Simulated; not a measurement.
Input file for the unnamed code:

Unnamed-code input:
```yaml
crystal:
  lattice:
    - [0.0, 2.7736052719, 2.7736052719]
    - [2.7736052719, 0.0, 2.7736052719]
    - [2.7736052719, 2.7736052719, 0.0]
  atoms:
    - { symbol: Hg, position: [0.0, 0.0, 0.0] }
    - { symbol: F, position: [0.75, 0.75, 0.75] }
    - { symbol: F, position: [0.25, 0.25, 0.25] }
kpoints:
  mp_grid: { grid: [9, 9, 9] }
  band_path:
    path:
      - [[0.0, 0.0, 0.0], [0.5, 0.0, 0.5], [0.625, 0.25, 0.625]]  # Γ-X-U
      - [[0.375, 0.375, 0.75], [0.0, 0.0, 0.0], [0.5, 0.5, 0.5], [0.5, 0.25, 0.75], [0.5, 0.0, 0.5]]  # K-Γ-L-W-X
      - [VBM, CBM]
    npoints: 18
hamiltonian:
  xc: r2scan
  pseudopotentials: { kind: paw }
scf:
  n_extra_bands: 8
  convergence: { dr2_threshold: 0.0000000001 }
  occupations: { method: fixed }
checkpoint: { write: static.run }
output:
  forces: true
  stress: true
  eigenvalues: true
  cutoff_correction: 700 eV
  dos:
    e_range: [-15.0, 12.0]
    de: 0.05
    nscf_kmesh: { grid: [13, 13, 13] }
    projected: { site_lists: { cell: [F, Hg] } }
```

Output (shortened):

```
Pseudopotentials: kind: paw
Pseudopotential: Hg, paw, valence charge 20
Pseudopotential: F, paw, valence charge 7
Functional definition: r2SCAN
Crystal: 3 atoms, lattice volume = 42.674 Å³
Basis set: ecut = 500 eV, 1067 PW (Γ), exchange–correlation on 120×120×120 points (64 copies of the dense FFT grid, shifted against one another)
Bands: 25, of which v1, the nominal top of the filled ones, is band 17 counted from 1 (16 counted from 0)
Symmetry: 48 space group operations
Space group: Fm-3m (ITA 225), of the structure as read, at distance tolerance 3.5e-5 Å
k-points: 35 of 729
PAW frozen core: Hg, regenerated for the run's functional
PAW frozen core: F, regenerated for the run's functional
Initial wavefunctions: pseudopotential atomic-orbital guess
Eigensolver: davidson
Functional: x = r2scan, c = r2scan; τ floored in thin density (d = 2e-4 eV/Å³)
SCF iter   1: F=—  HF=-15446.353332 eV  |F-HF|=—  |Δ(HF+E_count)|=         —  Δρ=1.31e-2  dr2=5.35e-2  dr2_τ=1.17e-1  ethr=1.77e-3  ⟨swp⟩=4.7  Hψ=3105  notcnv=0  defer=204
all-band conjugate gradients solve this SCF's bands
preconditioner: auto → none
SCF iter   2: F=—  HF=-15446.375564 eV  |F-HF|=—  |Δ(HF+E_count)|=   2.22e-2  Δρ=7.72e-3  dr2=8.80e-3  dr2_τ=2.67e-3  ethr=1.57e-4  ⟨swp⟩=2.0  Hψ=1682  notcnv=0  defer=208
SCF iter   3: F=—  HF=-15446.374288 eV  |F-HF|=—  |Δ(HF+E_count)|=   1.28e-3  Δρ=2.91e-3  dr2=1.65e-3  dr2_τ=4.03e-4  ethr=2.59e-5  ⟨swp⟩=2.4  Hψ=1275  notcnv=0  defer=208
SCF iter   4: F=—  HF=-15446.374216 eV  |F-HF|=—  |Δ(HF+E_count)|=   7.23e-5  Δρ=1.09e-3  dr2=2.21e-4  dr2_τ=4.26e-5  ethr=4.86e-6  ⟨swp⟩=2.3  Hψ=942  notcnv=0  defer=208
SCF iter   5: F=—  HF=-15446.374198 eV  |F-HF|=—  |Δ(HF+E_count)|=   1.72e-5  Δρ=1.71e-4  dr2=5.16e-6  dr2_τ=1.25e-6  ethr=6.50e-7  ⟨swp⟩=3.0  Hψ=1407  notcnv=0  defer=134
SCF iter   6: F=—  HF=-15446.374200 eV  |F-HF|=—  |Δ(HF+E_count)|=   2.11e-6  Δρ=3.28e-5  dr2=3.54e-7  dr2_τ=3.40e-8  ethr=1.52e-8  ⟨swp⟩=2.8  Hψ=1317  notcnv=0  defer=118
SCF iter   7: F=—  HF=-15446.374202 eV  |F-HF|=—  |Δ(HF+E_count)|=   1.61e-6  Δρ=3.12e-6  dr2=2.96e-9  dr2_τ=2.25e-10  ethr=1.04e-9  ⟨swp⟩=2.9  Hψ=1220  notcnv=0  defer=118
SCF iter   8: F=-15446.374202 eV  HF=-15446.374202 eV  |F-HF|=1.82e-12  |Δ(HF+E_count)|=  2.91e-11  Δρ=3.00e-7  dr2=2.37e-11  dr2_τ=2.33e-12  ethr=1.00e-12  ⟨swp⟩=8.7  Hψ=5147  notcnv=0
SCF 1 converged in 8 iterations: F = -15446.374202 eV  dr2 = 2.37e-11
NSCF: frozen V_eff on 16 k-points
NSCF: frozen V_eff on 14 k-points
NSCF: frozen V_eff on 2 k-points
NSCF: frozen V_eff on 2 k-points
NSCF: frozen V_eff on 2 k-points
NSCF: frozen V_eff on 2 k-points
NSCF: frozen V_eff on 2 k-points
NSCF: frozen V_eff on 129 k-points
NSCF: frozen V_eff on 84 k-points
SCF converged after 8 iterations
Free energy (F): -15446.374202 eV
Harris-Foulkes:  -15446.374202 eV  (|F-HF|=1.82e-12)
Internal energy: -15446.374202 eV  (E = F + TS)
E sigma→0 (E₀):  -15446.374202 eV
Estimated correction to a cutoff of 700 eV: -0.014802 eV
Fermi energy:    6.363509 eV
--- Per-component energies (eV) ---
  E_band       = -522.962436
  E_kinetic    = 1015.882627
  E_local      = -3836.418795  (includes V_loc(G=0)·N_el)
  E_nonlocal   = 225.672096
  E_hartree    = 1575.000180
  E_xc         = -363.358715
  E_vxc        = -515.981964  (∫ρ·V_xc dr)
  E_paw        = -10377.973047  (= ΣΔE_a)
  E_vpaw       = -597.899328  (= ΣTr[D̂ρ^β])
  E_aug_tail   = 0.002280  (compensation charges beyond the density's cutoff)
  E_vtau       = 35.780513  (kinetic-family band-sum trace: ∫τ·v_τ [+ j·A + Jᵃ·Aᵃ] dr)
  E_ewald      = -3684.969117
  E_core_change = -0.211711  (= ΣΔE_core)
  E_smearing   =  0.000000  (= −TS)
  E_closure    = 0.000000  (closes the sum)
  Σ components = -15446.374202   (vs F -15446.374202, Δ=0.00e0)
  [band-id]    e_kinetic+e_local+e_nonlocal+2·e_hartree+e_vxc+e_vpaw+e_augmentation_tail+e_vtau = -522.962210   (vs E_band -522.962436, Δ=2.26e-4)
--- Forces (eV/Å), atoms counted from 1 ---
  atom   1  Hg     0.00000000     0.00000000     0.00000000
  atom   2  F      0.00000000     0.00000000     0.00000000
  atom   3  F      0.00000000     0.00000000     0.00000000
  max |Σ_I F_I| component: 9.25e-18 eV/Å
--- Stress (GPa, compression-positive) ---
        0.002420       0.000000       0.000000
        0.000000       0.002420       0.000000
        0.000000       0.000000       0.002420
  P = ⅓ Tr σ = 0.0024 GPa (0.024 kbar)
  The stress holds the Pulay correction. Without it, at fixed plane waves, as pw.x and ABINIT print it: P = -0.1559 GPa
  The stress includes an estimate of the error left by incomplete SCF convergence (largest component -0.0003 GPa).
--- Band table (eV; the first three rows and the last of 35) ---
  k-point 0: bands = ["-106.9424", "-54.8868", "-54.8868", "-54.8868", "-15.8375", "-14.9711", "1.2021", "1.2021", "1.2021", "3.0675", "3.0675", "4.8928", "4.8928", "4.8928", "6.3635", "6.3635", "6.3635", "7.8598", "19.0521", "19.0521", "19.0521", "22.0592", "27.1875", "27.1875", "29.5587"]
  k-point 1: bands = ["-106.9424", "-54.8870", "-54.8868", "-54.8868", "-15.8049", "-14.9980", "1.2590", "1.2590", "1.3496", "3.0300", "3.0300", "4.4978", "4.8722", "4.8722", "6.2013", "6.3289", "6.3289", "8.3767", "18.1278", "19.2274", "19.2274", "23.2734", "26.6323", "26.6323", "28.9608"]
  k-point 2: bands = ["-106.9424", "-54.8877", "-54.8869", "-54.8869", "-15.7152", "-15.0722", "1.4028", "1.4028", "1.7690", "2.9715", "2.9715", "3.8094", "4.7550", "4.7550", "5.6832", "6.2711", "6.2711", "9.4788", "16.8429", "19.6948", "19.6948", "24.8718", "25.8113", "25.8113", "27.8510"]
  k-point 34: bands = ["-106.9424", "-54.8885", "-54.8882", "-54.8876", "-15.3848", "-15.3342", "1.7277", "1.9505", "2.4003", "2.6602", "2.8101", "3.3942", "4.2098", "4.5385", "5.0975", "5.3229", "6.2272", "12.1993", "16.9384", "18.2904", "18.3606", "22.4722", "25.6284", "27.3627", "27.4791"]
  band table: 25 of 25 bands, residual norms ≤ 1.0e-3 eV
```

Cost: roughly 18 core-seconds on shared cores.

The first step of the workflow began from a Materials Project structure, measured or hypothetical; the Crystallography Open Database files this formula in space group No. 225, but the cells were not matched. Its standing as an ambient phase is unchecked. The cell was relaxed with r²SCAN under the symmetry of its start; its stability against distortions is not shown here. Spin–orbit coupling is left out wherever it is not named.

Potentials: the later of the program's two PAW sets.

The unnamed code is a plane-wave DFT program.
